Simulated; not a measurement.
ScAs₄Si₂:
```
CELL_PARAMETERS angstrom
      3.71130     0.00000     0.00000
     -1.85565     3.21408     0.00000
      0.00000     0.00000    46.00000
ATOMIC_POSITIONS crystal
  As 0.33333 0.66667 0.39221
  Si 0.66667 0.33333 0.41518
  As 0.66667 0.33333 0.46520
  Sc 0.00000 0.00000 0.50000
  As 0.33333 0.66667 0.53480
  Si 0.33333 0.66667 0.58482
  As 0.66667 0.33333 0.60779
```
The layer is periodic in x and y and isolated along z.

Relaxed with r²SCAN+D4.

Problem. All from plane-wave PAW r²SCAN+D4, unless another level is named. Give the electronic character.

Solution. metallic.

Problem. And the work function?

Solution. 5.40 eV.

Problem. Give the gap with spin–orbit coupling.

Solution. none.

Space group P-3m1 (MA2Z4 (octahedral core, outer Z over the far inner Z)-type). The layer was typed in or built on a layer type; whether it exists free-standing was not checked. The r²SCAN+D4 relaxation kept the symmetry of its start; whether a distortion lowers the energy is not shown. The workflow began spin-polarised and lost its moments. The cell computed holds one Sc atom, so no antiferromagnetic order between Sc atoms was within reach. Spin–orbit coupling is left out wherever it is not named.

Potentials: the later of the program's two PAW sets.
